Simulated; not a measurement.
## Sb2O3: start and end of a relaxation

Recipe of this trial structure of Sb2O3: random cell by space group and Wyckoff sites (P6/mmm, No. 191). Its size is a rough estimate.

start.cif

```cif
data_structure
_symmetry_space_group_name_H-M 'P6/mmm'
_symmetry_Int_Tables_number 191
_cell_length_a 4.4964
_cell_length_b 4.4964
_cell_length_c 5.7361
_cell_angle_alpha 90.000
_cell_angle_beta 90.000
_cell_angle_gamma 120.000
_cell_volume 100.43
loop_
_atom_site_label
_atom_site_type_symbol
_atom_site_symmetry_multiplicity
_atom_site_Wyckoff_symbol
_atom_site_fract_x
_atom_site_fract_y
_atom_site_fract_z
_atom_site_occupancy
Sb1 Sb 2 e 0.00000 0.00000 0.23694 1
O1 O 3 f 0.50000 0.00000 0.00000 1
```

These are results of DFT PBE, scalar-relativistic, plane waves, PAW, not measurements. Cutoff 420 eV, Gaussian smearing, Γ-centred meshes. Cell and atoms relax first on a coarse mesh and then on a finer one. In between, the cell is made exact in the group found at 0.06 Å. In metals the finer mesh still leaves noise of several meV/atom or more. The steps can't lower the symmetry of their start. No spin polarisation.

end.cif

```cif
data_structure
_symmetry_space_group_name_H-M 'P6/mmm'
_symmetry_Int_Tables_number 191
_cell_length_a 4.4501
_cell_length_b 4.4501
_cell_length_c 6.7094
_cell_angle_alpha 90.000
_cell_angle_beta 90.000
_cell_angle_gamma 120.000
_cell_volume 115.07
loop_
_atom_site_label
_atom_site_type_symbol
_atom_site_symmetry_multiplicity
_atom_site_Wyckoff_symbol
_atom_site_fract_x
_atom_site_fract_y
_atom_site_fract_z
_atom_site_occupancy
Sb1 Sb 2 e 0.00000 0.00000 0.18870 1
O1 O 3 f 0.50000 0.00000 0.00000 1
```

The symmetry stays P6/mmm (No. 191). The volume per atom grows by 14.6 %, from 20.1 to 23.0 Å³. The shortest distance goes from 2.25 Å (O–O) to 2.23 Å (O–O). The ratio c/a of the conventional cell changes by a factor of 1.18. The energy falls by about 0.10 eV/atom (the start's value is from the coarse mesh).

```yaml
Volume_per_atom: 23.0 Å³
Density: 4.2 g/cm³
Formation_energy: +0.63 eV/atom
Gap_on_the_12×12×6_mesh_of_the_5-atom_cell: 0 eV (a metal)
```

Formation energies are uncorrected and refer to the elements' standard structures at the same level (O₂ as a molecule). The separate elements lie lower, so it is unstable against them.

The last run used Gaussian smearing of 0.10 eV. No dispersion correction is applied, so the spacing and binding between layers, chains or molecules are poorly described. These runs have no spin–orbit coupling, which can matter for Sb. Symmetry constrained the relaxation, so the result can be a saddle point. In all, the 3 runs took 2.7 min on 1 thread of Arm Neoverse V2, with other jobs on the host. Another cell of Sb2O3 relaxed alike, in Pmmn (a Materials Project cell), lies 1.75 eV/atom lower, so this cell isn't the stable form at this level.
